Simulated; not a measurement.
Tl:
```
Tl
1.0
    1.78394     1.02996     8.21146
   -1.78394     1.02996     8.21146
    0.00000    -2.05992     8.21146
Tl
3
Cartesian
  0.00000   0.00000   0.00000
  0.00000   0.00000   5.44047
  0.00000   0.00000  19.19390
```

Relaxed with r²SCAN. Special points in fractions of this cell's reciprocal vectors: Γ (0.000, 0.000, 0.000); T (0.500, 0.500, 0.500); H2 (0.823, 0.177, 0.500); H0 (0.500, -0.177, 0.177); L (0.500, 0.000, 0.000); S0 (0.339, -0.339, 0.000); S2 (0.661, 0.000, 0.339); F (0.500, 0.000, 0.500).

Problem. List the band energies nearest the Fermi level at these points for DFT-r²SCAN with PAW potentials.

Solution. In eV from the Fermi level; about four levels below and three above (degenerate sets whole), none deeper than 8.9 eV; points with the same levels are listed once.

| k | below | above |
|---|---|---|
| Γ | -7.57 -7.38 | 1.06 1.18 7.75 7.75 |
| T | -5.03 -2.59 | 6.66 6.95 7.30 7.30 |
| H2 | -4.73 -1.24 -0.61 -0.31 | 1.06 1.08 2.23 |
| L | -4.68 -2.37 -1.03 -0.72 | 3.63 4.25 4.36 |
| S0 | -4.91 -4.67 -1.11 -0.95 | 0.20 0.25 1.64 |
| F | -4.65 -2.51 -0.85 -0.03 | 2.38 3.50 4.16 |

Space group R-3m (9R (Sm type)). The first step of the workflow began from a Materials Project structure, measured or hypothetical; the Crystallography Open Database copy checked does not list it. It is not the phase usual at ambient conditions (space group No. 194). The cell was relaxed with r²SCAN under the symmetry of its start; its stability against distortions is not shown here. Spin–orbit coupling is left out wherever it is not named.

Potentials: the later of the program's two PAW sets.
